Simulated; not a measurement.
## What DFT gives for K2SeCl6

```
CELL_PARAMETERS angstrom
0.00000 4.93491 4.93491
4.93491 0.00000 4.93491
4.93491 4.93491 0.00000
ATOMIC_POSITIONS crystal
K 0.25000 0.25000 0.25000
K 0.75000 0.75000 0.75000
Se 0.00000 0.00000 0.00000
Cl 0.75500 0.24500 0.24500
Cl 0.24500 0.75500 0.24500
Cl 0.24500 0.75500 0.75500
Cl 0.75500 0.24500 0.75500
Cl 0.24500 0.24500 0.75500
Cl 0.75500 0.75500 0.24500
```

The numbers come from plane-wave PAW DFT: LDA, no spin polarisation, 420 eV, 5×5×5 Γ-centred k points, fermi-dirac occupations (width 0.1 eV). Nothing was relaxed.

Question: What does the stress say?

Answer: The pressure is -2.4 GPa (compression positive), so with the atoms held at these fractions the cell would first shrink.

Question: Metal or insulator? Give the gap.

Answer: The gap is 2.26 eV, indirect (the least direct gap found is 2.54 eV).

Question: What do density and ELF say about some of the short contacts?

Answer: Se–Cl at 2.42 Å: least valence density 0.53 e/Å³ and ELF 0.54 there. K–Cl at 3.49 Å: least valence density 0.04 e/Å³ and ELF 0.02 there, a closed-shell (ionic or weak) contact. These are pseudo-fields; inside the PAW spheres they differ from the all-electron ones.

Question: What is the character of the valence top and the conduction bottom?

Answer: Within 0.7 eV of the edges, the states project mainly on Cl p (96 %) below the gap and on Se p (48 %) and Cl p (45 %) above it.

Question: Is it stable against the elements?

Answer: -1.32 eV an atom against the elements' usual phases (free molecules for gases, crystals otherwise, with no correction for O₂ or N₂), so it is bound against them; other compounds may still compete. Relaxing would lower it.

Question: How is the charge shared?

Answer: Bader charges in e: K +0.87, Se +1.18, Cl -0.49. In the mean Se gives up most and Cl takes most.

Question: Where is the largest force?

Answer: The largest is on Cl4 (and as large on other atoms): 0.22 eV/Å, components (-0.22, 0.00, 0.00). It makes 0° with the line to a nearest neighbour, Se3 at 2.42 Å, pointing towards it.

Origin: a known structure type with other elements, at an estimated volume, so it need not be a known compound.

Cost: 55 s on 1 thread of Arm Neoverse V2, with other jobs on the host, peak memory 0.65 GiB (start from a saved density). The time holds forces, stress, Bader, DOS, bands, ELF.
